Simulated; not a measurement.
# C: forces and stress

System: C in a typed cell, space group Imma, 2 atoms, 5.67 Å³ an atom.

Lattice in Å, fractional positions:
```yaml
crystal:
  lattice:
    - [0.00000, 1.78350, 1.78350]
    - [1.78350, 0.00000, 1.78350]
    - [1.78350, 1.78350, 0.00000]
  atoms:
    - { symbol: C, position: [0.00000, 0.00000, 0.00000] }
    - { symbol: C, position: [0.23598, 0.26402, 0.26402] }
```

DFT with all electrons, full-potential LAPW; r2SCAN, non-relativistic, point nuclei, basis target 0.025 meV an atom, typed sphere radii. Sampling: 2×2×2 Γ-centred k-points, fixed occupations. No spin polarisation. Zone sampling is far from converged. Atoms are numbered as listed.

Question: What forces and stress does this run give?

Answer: 
| atom | Fx (eV/Å) | Fy (eV/Å) | Fz (eV/Å) |
| --- | --- | --- | --- |
| C1 | 2.914 | 0.000 | 0.000 |
| C2 | -2.914 | 0.000 | 0.000 |

Stress tensor (GPa, compression positive), pressure 30.49 GPa:
```
29.47  0.00  0.00
 0.00 31.00 -7.95
 0.00 -7.95 31.00
```

The r2SCAN single point behind this (2 atoms in its input) took 6 s of wall time on one thread (processor not recorded). The command was `dft run in.yaml --backend cpu --pin off --plain --threads 1 --events-out e.ndjson --runs-dir o`. The host was shared with other jobs. The program was a development build.
